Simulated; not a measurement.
A run. Input:

Input:
```yaml
crystal:
  lattice:
    - [3.5564631376, 0.0, 0.0]
    - [-1.7782315688, 3.0799874248, 0.0]
    - [0.0, 0.0, 15.3438852279]
  atoms:
    - { symbol: Mo, position: [0.3333333333, 0.6666666667, 0.25] }
    - { symbol: Mo, position: [0.6666666667, 0.3333333333, 0.75] }
    - { symbol: Te, position: [0.3333333333, 0.6666666667, 0.6321542126] }
    - { symbol: Te, position: [0.6666666667, 0.3333333333, 0.1321542126] }
    - { symbol: Te, position: [0.6666666667, 0.3333333333, 0.3678457874] }
    - { symbol: Te, position: [0.3333333333, 0.6666666667, 0.8678457874] }
kpoints:
  mp_grid: { grid: [9, 9, 2] }
  band_path:
    path:
      - [[0.0, 0.0, 0.0], [0.5, 0.0, 0.0], [0.3333333333, 0.3333333333, 0.0], [0.0, 0.0, 0.0], [0.0, 0.0, 0.5], [0.5, 0.0, 0.5], [0.3333333333, 0.3333333333, 0.5], [0.0, 0.0, 0.5]]  # Γ-M-K-Γ-A-L-H-A
      - [[0.5, 0.0, 0.5], [0.5, 0.0, 0.0]]  # L-M
      - [[0.3333333333, 0.3333333333, 0.5], [0.3333333333, 0.3333333333, 0.0]]  # H-K
      - [VBM, CBM]
    npoints: 12
basis: { xc_grid: 2 }
hamiltonian:
  xc: pbe
  pseudopotentials: { kind: paw }
scf:
  n_extra_bands: 12
  convergence: { dr2_threshold: 0.0000000001 }
  occupations: { method: fixed }
checkpoint: { write: static.run }
output:
  forces: true
  stress: true
  eigenvalues: true
  cutoff_correction: 700 eV
  dos:
    e_range: [-15.0, 12.0]
    de: 0.05
    nscf_kmesh: { grid: [14, 14, 3] }
    projected: { site_lists: { cell: [Mo, Te] } }
```

Output (shortened):

```
Pseudopotential: Mo, paw, valence charge 14
Pseudopotential: Te, paw, valence charge 16
Functional definition: PBE
Crystal: 6 atoms, lattice volume = 168.075 Å³
Basis set: ecut = 420 eV, 3237 PW (Γ), exchange–correlation on 48×48×216 points (8 copies of the dense FFT grid, shifted against one another)
Bands: 58, of which v1, the nominal top of the filled ones, is band 46 counted from 1 (45 counted from 0)
Symmetry: 24 space group operations
Space group: P63/mmc (ITA 194), of the structure as read, at distance tolerance 5.5e-5 Å
k-points: 24 of 162
SCF iter   1: F=—  HF=-37833.472754 eV  |F-HF|=—  |Δ(HF+E_count)|=         —  Δρ=4.35e-3  dr2=1.93e-2  ethr=1.77e-3  ⟨swp⟩=5.0  Hψ=4372  notcnv=0  defer=215
preconditioner: auto → Resta (q_TF=auto, 2.468 Å⁻¹)
SCF iter   2: F=—  HF=-37833.479809 eV  |F-HF|=—  |Δ(HF+E_count)|=   7.05e-3  Δρ=2.52e-3  dr2=5.69e-3  ethr=2.10e-5  ⟨swp⟩=2.2  Hψ=2083  notcnv=0  defer=239
SCF iter   3: F=—  HF=-37833.482563 eV  |F-HF|=—  |Δ(HF+E_count)|=   2.75e-3  Δρ=1.28e-3  dr2=3.37e-3  ethr=6.19e-6  ⟨swp⟩=2.0  Hψ=1661  notcnv=0  defer=237
SCF iter   4: F=—  HF=-37833.483102 eV  |F-HF|=—  |Δ(HF+E_count)|=   5.39e-4  Δρ=1.49e-4  dr2=5.86e-5  ethr=3.66e-6  ⟨swp⟩=2.0  Hψ=1655  notcnv=0  defer=237
SCF iter   5: F=—  HF=-37833.483159 eV  |F-HF|=—  |Δ(HF+E_count)|=   5.69e-5  Δρ=5.62e-5  dr2=1.10e-5  ethr=6.37e-8  ⟨swp⟩=2.0  Hψ=1685  notcnv=0  defer=188
SCF iter   6: F=—  HF=-37833.483162 eV  |F-HF|=—  |Δ(HF+E_count)|=   3.65e-6  Δρ=1.77e-5  dr2=1.10e-6  ethr=1.19e-8  ⟨swp⟩=2.0  Hψ=1660  notcnv=0  defer=153
SCF iter   7: F=—  HF=-37833.483156 eV  |F-HF|=—  |Δ(HF+E_count)|=   6.49e-6  Δρ=4.95e-6  dr2=6.43e-8  ethr=1.19e-9  ⟨swp⟩=2.0  Hψ=1696  notcnv=0  defer=131
SCF iter   8: F=—  HF=-37833.483156 eV  |F-HF|=—  |Δ(HF+E_count)|=   1.11e-7  Δρ=1.10e-6  dr2=2.26e-9  ethr=6.99e-11  ⟨swp⟩=3.0  Hψ=2690  notcnv=0  defer=131
SCF iter  10: F=-37833.483156 eV  HF=-37833.483156 eV  |F-HF|=5.82e-11  |Δ(HF+E_count)|=  7.13e-10  Δρ=1.15e-7  dr2=3.83e-11  ethr=1.00e-12  ⟨swp⟩=14.3  Hψ=7285  notcnv=0
SCF 1 converged in 10 iterations: F = -37833.483156 eV  dr2 = 3.83e-11
NSCF: frozen V_eff on 28 k-points
NSCF: frozen V_eff on 28 k-points
NSCF: frozen V_eff on 28 k-points
NSCF: frozen V_eff on 28 k-points
NSCF: frozen V_eff on 21 k-points
NSCF: frozen V_eff on 3 k-points
NSCF: frozen V_eff on 16 k-points
NSCF: frozen V_eff on 6 k-points
NSCF: frozen V_eff on 16 k-points
NSCF: frozen V_eff on 3 k-points
NSCF: frozen V_eff on 13 k-points
NSCF: frozen V_eff on 3 k-points
NSCF: frozen V_eff on 13 k-points
NSCF: frozen V_eff on 7 k-points
NSCF: frozen V_eff on 7 k-points
NSCF: frozen V_eff on 124 k-points
NSCF: frozen V_eff on 48 k-points
SCF converged after 10 iterations
Free energy (F): -37833.483156 eV
Harris-Foulkes:  -37833.483156 eV  (|F-HF|=5.82e-11)
Internal energy: -37833.483156 eV  (E = F + TS)
E sigma→0 (E₀):  -37833.483156 eV
Estimated correction to a cutoff of 700 eV: -0.006367 eV
Fermi energy:    10.485184 eV
--- Per-component energies (eV) ---
  E_band       = -1312.232517
  E_kinetic    = 1605.465681
  E_local      = -9273.764457  (includes V_loc(G=0)·N_el)
  E_nonlocal   = -952.869195
  E_hartree    = 4996.880586
  E_xc         = -864.037791
  E_vxc        = -874.528201  (∫ρ·V_xc dr)
  E_paw        = -25053.801522  (= ΣΔE_a)
  E_vpaw       = -1810.296619  (= ΣTr[D̂ρ^β])
  E_aug_tail   = -0.000661  (compensation charges beyond the density's cutoff)
  E_ewald      = -8291.355797
  E_smearing   =  0.000000  (= −TS)
  E_closure    = 0.000000  (closes the sum)
  Σ components = -37833.483156   (vs F -37833.483156, Δ=0.00e0)
  [band-id]    e_kinetic+e_local+e_nonlocal+2·e_hartree+e_vxc+e_vpaw+e_augmentation_tail = -1312.232280   (vs E_band -1312.232517, Δ=2.37e-4)
--- Forces (eV/Å), atoms counted from 1 ---
  atom   1  Mo     0.00000000     0.00000000     0.00000000
  atom   2  Mo     0.00000000     0.00000000     0.00000000
  atom   3  Te     0.00000000     0.00000000     0.00020209
  atom   4  Te     0.00000000     0.00000000     0.00020209
  atom   5  Te     0.00000000     0.00000000    -0.00020209
  atom   6  Te     0.00000000     0.00000000    -0.00020209
  max |Σ_I F_I| component: 2.54e-17 eV/Å
--- Stress (GPa, compression-positive) ---
        0.003638       0.000000       0.000000
        0.000000       0.003638       0.000000
        0.000000       0.000000      -0.000990
  P = ⅓ Tr σ = 0.0021 GPa (0.021 kbar)
--- Band table (eV; the first three rows and the last of 24) ---
  k-point 0: bands = ["-50.2476", "-50.2476", "-26.0697", "-26.0697", "-26.0697", "-26.0697", "-26.0594", "-26.0594", "-26.0594", "-26.0594", "-26.0023", "-26.0023", "-26.0022", "-26.0022", "-25.9919", "-25.9919", "-25.9918", "-25.9918", "-25.9789", …
  k-point 1: bands = ["-50.2476", "-50.2476", "-26.0697", "-26.0697", "-26.0697", "-26.0697", "-26.0594", "-26.0594", "-26.0594", "-26.0594", "-26.0023", "-26.0023", "-26.0023", "-26.0023", "-25.9918", "-25.9918", "-25.9918", "-25.9918", "-25.9787", …
  k-point 2: bands = ["-50.2467", "-50.2467", "-26.0686", "-26.0685", "-26.0672", "-26.0672", "-26.0611", "-26.0611", "-26.0573", "-26.0573", "-26.0033", "-26.0031", "-26.0027", "-26.0026", "-25.9949", "-25.9948", "-25.9921", "-25.9920", "-25.9779", …
  k-point 23: bands = ["-50.2389", "-50.2389", "-26.0721", "-26.0721", "-26.0530", "-26.0530", "-26.0489", "-26.0489", "-26.0484", "-26.0484", "-26.0205", "-26.0205", "-26.0099", "-26.0099", "-25.9969", "-25.9969", "-25.9969", "-25.9969", "-25.9724", …
```

Cost: around 90 core-seconds (rough) on shared cores.

Space group P6_3/mmc. The PBE relaxation kept the symmetry of its start. No spin polarisation was allowed. A crystal of weakly bound layers computed without a dispersion correction: the cell and the soft elastic constants depend strongly on that. Spin–orbit coupling is left out wherever it is not named.

Potentials: the later of the program's two PAW sets.

The program is a plane-wave DFT code.
